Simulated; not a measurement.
A run. Input:

Input:
```yaml
crystal:
  lattice:
    - [-1.655, 1.655, 1.655]
    - [1.655, -1.655, 1.655]
    - [1.655, 1.655, -1.655]
  atoms:
    - { symbol: Ta, position: [0.0, 0.0, 0.0] }
kpoints:
  mp_grid: { grid: [14, 14, 14] }
basis: { xc_grid: 2 }
hamiltonian:
  xc: lda
  pseudopotentials: { kind: paw }
scf:
  occupations: { method: gaussian, width: 0.1 }
relax:
  f_tol: 0.02
  max_steps: 150
  cell: {}
output: { eigenvalues: true }
```

Output (shortened):

```
Pseudopotential: Ta, paw, valence charge 13
Functional definition: SPW92
Crystal: 1 atoms, lattice volume = 18.132 Å³
Basis set: ecut = 420 eV, 369 PW (Γ), exchange–correlation on 40×40×40 points (8 copies of the dense FFT grid, shifted against one another)
Bands: 11, of which v1, the nominal top of the filled ones, is band 7 counted from 1 (6 counted from 0)
Symmetry: 48 space group operations
Space group: Im-3m (ITA 229), of the structure as read, at distance tolerance 2.6e-5 Å
k-points: 104 of 2744
SCF iter   1: F=—  HF=-9682.589251 eV  |F-HF|=—  |Δ(HF+E_count)|=         —  Δρ=4.34e-3  dr2=2.33e-3  ethr=1.77e-3  ⟨swp⟩=5.2  Hψ=6412  notcnv=0
preconditioner: auto → none
SCF iter   2: F=—  HF=-9682.588479 eV  |F-HF|=—  |Δ(HF+E_count)|=   7.73e-4  Δρ=1.87e-3  dr2=2.55e-4  ethr=1.79e-5  ⟨swp⟩=1.7  Hψ=2114  notcnv=0
SCF iter   3: F=—  HF=-9682.588492 eV  |F-HF|=—  |Δ(HF+E_count)|=   1.30e-5  Δρ=4.29e-4  dr2=1.05e-5  ethr=1.96e-6  ⟨swp⟩=1.0  Hψ=1122  notcnv=0
SCF iter   4: F=—  HF=-9682.588492 eV  |F-HF|=—  |Δ(HF+E_count)|=   2.26e-7  Δρ=1.47e-5  dr2=2.85e-8  ethr=8.06e-8  ⟨swp⟩=1.2  Hψ=1139  notcnv=0
iter 5 did not close the SCF: its close was put off for the readings that it lacked (scf_convergence_deferred on its scf_iter line)
SCF iter   5: F=-9682.588492 eV  HF=-9682.588492 eV  |F-HF|=6.54e-9  |Δ(HF+E_count)|=  5.51e-10  Δρ=5.99e-6  dr2=7.16e-9  ethr=2.19e-10  ⟨swp⟩=2.4  Hψ=1835  notcnv=0
SCF iter   6: F=-9682.588492 eV  HF=-9682.588492 eV  |F-HF|=7.86e-10  |Δ(HF+E_count)|=   3.31e-9  Δρ=2.03e-6  dr2=8.77e-10  ethr=5.51e-11  ⟨swp⟩=2.8  Hψ=3981  notcnv=0
SCF 1 converged in 6 iterations: F = -9682.588492 eV  dr2 = 8.77e-10
relax step   1: F+E_penalty+E_count = -9682.58849178 eV  Δ(F+E_penalty+E_count) = +0.000e0 eV  max|allowed force component| = 0.000e0 eV/Å  Δτ_max = 0.0000 Å  P = -10.080 GPa  Ω = 18.132 Å³  (6 SCF iters, dr2 threshold 1.00e-7 eV, accepted)
Crystal: 1 atoms, lattice volume = 15.608 Å³
Basis set: ecut = 420 eV, 321 PW (Γ), exchange–correlation on 40×40×40 points (8 copies of the dense FFT grid, shifted against one another)
iter 1 solved again at ethr=1.35e-5 eV; its pass at ethr=3.10e-3 eV (dr2=1.75e-3 eV) is discarded
SCF iter   1: F=—  HF=-9682.489794 eV  |F-HF|=—  |Δ(HF+E_count)|=         —  Δρ=4.12e-3  dr2=1.71e-3  ethr=1.35e-5  ⟨swp⟩=1.4  Hψ=8986  notcnv=0
preconditioner: auto → none
SCF iter   2: F=—  HF=-9682.491003 eV  |F-HF|=—  |Δ(HF+E_count)|=   1.21e-3  Δρ=1.50e-3  dr2=1.22e-4  ethr=1.31e-5  ⟨swp⟩=2.6  Hψ=1600  notcnv=0
SCF iter   3: F=—  HF=-9682.491591 eV  |F-HF|=—  |Δ(HF+E_count)|=   5.88e-4  Δρ=2.54e-4  dr2=2.43e-6  ethr=9.42e-7  ⟨swp⟩=2.0  Hψ=1394  notcnv=0
SCF iter   4: F=—  HF=-9682.491618 eV  |F-HF|=—  |Δ(HF+E_count)|=   2.74e-5  Δρ=1.40e-5  dr2=1.08e-8  ethr=7.69e-10  ⟨swp⟩=7.1  Hψ=6176  notcnv=0
SCF iter   5: F=-9682.491618 eV  HF=-9682.491618 eV  |F-HF|=1.13e-10  |Δ(HF+E_count)|=   2.84e-9  Δρ=1.28e-6  dr2=1.81e-10  ethr=8.27e-11  ⟨swp⟩=2.0  Hψ=3698  notcnv=0
SCF 2 converged in 5 iterations: F = -9682.491618 eV  dr2 = 1.81e-10
relax step   2: F+E_penalty+E_count = -9682.49161834 eV  Δ(F+E_penalty+E_count) = +9.687e-2 eV  max|allowed force component| = 0.000e0 eV/Å  Δτ_max = 0.0000 Å  P = +26.635 GPa  Ω = 15.608 Å³  energy of the carried Pulay correction = +6.741e-4 eV  (5 SCF …
Crystal: 1 atoms, lattice volume = 17.362 Å³
iter 1 solved again at ethr=1.09e-5 eV; its pass at ethr=3.10e-3 eV (dr2=1.42e-3 eV) is discarded
SCF iter   1: F=—  HF=-9682.616102 eV  |F-HF|=—  |Δ(HF+E_count)|=         —  Δρ=3.08e-3  dr2=1.21e-3  ethr=1.09e-5  ⟨swp⟩=2.0  Hψ=9059  notcnv=0
preconditioner: auto → none
SCF iter   2: F=—  HF=-9682.616634 eV  |F-HF|=—  |Δ(HF+E_count)|=   5.33e-4  Δρ=1.09e-3  dr2=7.93e-5  ethr=9.30e-6  ⟨swp⟩=2.4  Hψ=1543  notcnv=0
SCF iter   3: F=—  HF=-9682.616940 eV  |F-HF|=—  |Δ(HF+E_count)|=   3.05e-4  Δρ=2.16e-4  dr2=2.33e-6  ethr=6.10e-7  ⟨swp⟩=2.0  Hψ=1391  notcnv=0
SCF iter   4: F=—  HF=-9682.616956 eV  |F-HF|=—  |Δ(HF+E_count)|=   1.56e-5  Δρ=1.42e-5  dr2=2.50e-8  ethr=1.79e-8  ⟨swp⟩=2.0  Hψ=1576  notcnv=0
SCF iter   5: F=—  HF=-9682.616958 eV  |F-HF|=—  |Δ(HF+E_count)|=   2.01e-6  Δρ=1.63e-6  dr2=3.65e-10  ethr=1.93e-10  ⟨swp⟩=2.1  Hψ=1662  notcnv=0
SCF iter   6: F=-9682.616958 eV  HF=-9682.616958 eV  |F-HF|=5.46e-12  |Δ(HF+E_count)|=  1.29e-10  Δρ=8.24e-8  dr2=8.54e-13  ethr=1.00e-12  ⟨swp⟩=6.0  Hψ=4635  notcnv=0
SCF 3 converged in 6 iterations: F = -9682.616958 eV  dr2 = 8.54e-13
relax step   3: F+E_penalty+E_count = -9682.61695760 eV  Δ(F+E_penalty+E_count) = -2.847e-2 eV  max|allowed force component| = 0.000e0 eV/Å  Δτ_max = 0.0000 Å  P = -1.379 GPa  Ω = 17.362 Å³  energy of the carried Pulay correction = +1.956e-4 eV  (6 SCF iters, accepted)
Crystal: 1 atoms, lattice volume = 17.245 Å³
iter 1 solved again at ethr=8.07e-8 eV; its pass at ethr=3.10e-3 eV (dr2=1.05e-5 eV) is discarded
SCF iter   1: F=—  HF=-9682.617454 eV  |F-HF|=—  |Δ(HF+E_count)|=         —  Δρ=1.84e-4  dr2=3.91e-6  ethr=8.07e-8  ⟨swp⟩=2.7  Hψ=7936  notcnv=0
preconditioner: auto → none
SCF iter   2: F=—  HF=-9682.617456 eV  |F-HF|=—  |Δ(HF+E_count)|=   1.87e-6  Δρ=6.77e-5  dr2=2.78e-7  ethr=3.01e-8  ⟨swp⟩=2.4  Hψ=1561  notcnv=0
SCF iter   3: F=-9682.617457 eV  HF=-9682.617457 eV  |F-HF|=5.66e-8  |Δ(HF+E_count)|=   1.06e-6  Δρ=1.28e-5  dr2=6.94e-9  ethr=7.69e-10  ⟨swp⟩=5.4  Hψ=5062  notcnv=0
SCF 4 converged in 3 iterations: F = -9682.617457 eV  dr2 = 6.94e-9
relax step   4: F+E_penalty+E_count = -9682.61745736 eV  Δ(F+E_penalty+E_count) = -4.998e-4 eV  max|allowed force component| = 0.000e0 eV/Å  Δτ_max = 0.0000 Å  P = +0.093 GPa  Ω = 17.245 Å³  energy of the carried Pulay correction = +2.258e-4 eV  (3 SCF iters, …
Crystal: 1 atoms, lattice volume = 17.253 Å³
iter 1 solved again at ethr=2.60e-10 eV; its pass at ethr=3.10e-3 eV (dr2=3.38e-8 eV) is discarded
SCF iter   1: F=—  HF=-9682.617457 eV  |F-HF|=—  |Δ(HF+E_count)|=         —  Δρ=7.92e-6  dr2=9.40e-9  ethr=2.60e-10  ⟨swp⟩=3.0  Hψ=7962  notcnv=0
preconditioner: auto → none
SCF iter   2: F=-9682.617458 eV  HF=-9682.617458 eV  |F-HF|=2.54e-9  |Δ(HF+E_count)|=   3.27e-9  Δρ=2.65e-6  dr2=4.63e-10  ethr=7.23e-11  ⟨swp⟩=4.0  Hψ=3188  notcnv=0
SCF 5 converged in 2 iterations: F = -9682.617458 eV  dr2 = 4.63e-10
relax step   5: F+E_penalty+E_count = -9682.61745750 eV  Δ(F+E_penalty+E_count) = -1.417e-7 eV  max|allowed force component| = 0.000e0 eV/Å  Δτ_max = 0.0000 Å  P = -0.001 GPa  Ω = 17.253 Å³  energy of the carried Pulay correction = +2.239e-4 eV  (2 SCF iters, …
Crystal: 1 atoms, lattice volume = 17.253 Å³
iter 1 solved again at ethr=3.72e-8 eV; its pass at ethr=3.10e-3 eV (dr2=4.83e-6 eV) is discarded
SCF iter   1: F=—  HF=-9682.617271 eV  |F-HF|=—  |Δ(HF+E_count)|=         —  Δρ=5.15e-5  dr2=4.24e-8  ethr=3.72e-8  ⟨swp⟩=3.1  Hψ=9697  notcnv=0
preconditioner: auto → none
SCF iter   2: F=—  HF=-9682.617272 eV  |F-HF|=—  |Δ(HF+E_count)|=   6.24e-7  Δρ=2.53e-5  dr2=9.76e-9  ethr=3.26e-10  ⟨swp⟩=1.5  Hψ=1239  notcnv=0
SCF iter   3: F=—  HF=-9682.617272 eV  |F-HF|=—  |Δ(HF+E_count)|=   4.52e-9  Δρ=6.80e-7  dr2=1.64e-11  ethr=7.50e-11  ⟨swp⟩=2.0  Hψ=1683  notcnv=0
SCF iter   4: F=-9682.617272 eV  HF=-9682.617272 eV  |F-HF|=1.82e-12  |Δ(HF+E_count)|=  7.28e-12  Δρ=8.12e-8  dr2=3.11e-13  ethr=1.00e-12  ⟨swp⟩=6.1  Hψ=4722  notcnv=0
SCF 6 converged in 4 iterations: F = -9682.617272 eV  dr2 = 3.11e-13
relax step   6: F+E_penalty+E_count = -9682.61727191 eV  Δ(F+E_penalty+E_count) = +1.856e-4 eV  max|allowed force component| = 0.000e0 eV/Å  Δτ_max = 0.0000 Å  P = -0.016 GPa  Ω = 17.253 Å³  stress off target by 1.63e-2 GPa  SCF on the basis re-selected at …
basis re-selected at this cell: Δ(F+E_penalty+E_count) = +1.856e-4 eV, ΔP = -0.015 GPa vs the last step
SCF converged after 4 iterations
Stability not checked: this state was not tested for a lower state beside it, because too few of the mixer's solves of this state at the end of the SCF gave a …
Free energy (F): -9682.617272 eV
Harris-Foulkes:  -9682.617272 eV  (|F-HF|=1.82e-12)
Internal energy: -9682.611642 eV  (E = F + TS)
E sigma→0 (E₀):  -9682.614457 eV
Entropy (-TS):   -0.005629 eV (-5.629 meV/atom)
Fermi energy:    19.193416 eV
--- Per-component energies (eV) ---
  E_band       = -95.358022
  E_kinetic    = 367.917518
  E_local      = -529.093469  (includes V_loc(G=0)·N_el)
  E_nonlocal   = 21.097095
  E_hartree    = 183.963240
  E_xc         = -217.395105
  E_vxc        = -204.786787  (∫ρ·V_xc dr)
  E_paw        = -8149.199529  (= ΣΔE_a)
  E_vpaw       = -118.418983  (= ΣTr[D̂ρ^β])
  E_aug_tail   = 0.000135  (compensation charges beyond the density's cutoff)
  E_ewald      = -1360.160431
  E_core_change = 0.258903  (= ΣΔE_core)
  E_smearing   = -0.005629  (= −TS)
  E_closure    = 0.000000  (closes the sum)
  Σ components = -9682.617272   (vs F -9682.617272, Δ=0.00e0)
  [band-id]    e_kinetic+e_local+e_nonlocal+2·e_hartree+e_vxc+e_vpaw+e_augmentation_tail = -95.358012   (vs E_band -95.358022, Δ=1.04e-5)
--- Forces (eV/Å), atoms counted from 1 ---
  atom   1  Ta     0.00000000     0.00000000     0.00000000
  max |Σ_I F_I| component: 0.0 eV/Å
--- Stress (GPa, compression-positive) ---
       -0.016255       0.000000       0.000000
        0.000000      -0.016255       0.000000
        0.000000       0.000000      -0.016255
  P = ⅓ Tr σ = -0.0163 GPa (-0.163 kbar)
--- Band table (eV; the first three rows and the last of 104) ---
  k-point 0: bands = ["-47.7524", "-13.6264", "-13.6264", "-13.6264", "11.1925", "19.8892", "19.8892", "19.8892", "23.3015", "23.3015", "34.1050"]
  k-point 1: bands = ["-47.7455", "-13.7001", "-13.6489", "-13.6269", "11.4322", "19.7343", "19.8446", "20.1262", "23.0524", "23.3020", "34.3201"]
  k-point 2: bands = ["-47.7261", "-13.9026", "-13.7115", "-13.6283", "12.1059", "19.3300", "19.6353", "20.8246", "22.6555", "23.3250", "34.7949"]
  k-point 103: bands = ["-47.5076", "-14.5688", "-14.5688", "-14.5688", "15.1470", "15.1470", "26.3572", "26.3572", "26.3572", "28.2894", "28.2894"]
--- Relaxed structure (5 steps of the walk, 4 accepted, 1 SCFs on fresh bases) ---
  F+E_penalty+E_count = -9682.61727191 eV   max|allowed force component| = 0.000e0 eV/Å   (the final SCF, on the basis selected at the relaxed cell)
  cell:  # Å, volume = 17.2526 Å³
    - [-1.6277896860728438, 1.6277896860728438, 1.6277896860728438]
    - [1.6277896860728438, -1.6277896860728438, 1.6277896860728438]
    - [1.6277896860728438, 1.6277896860728438, -1.6277896860728438]
  atoms:
    - { symbol: Ta, position: [0.0, 0.0, 0.0] }
```

Cost: about 10 core-seconds (a rough figure) on shared cores.

The cell was relaxed with LDA under the symmetry of its start. No spin polarisation was allowed. Scalar-relativistic: spin–orbit coupling is off unless named, which matters more the heavier the elements.

Potentials: the later of the program's two PAW sets.

The program is a plane-wave DFT code.
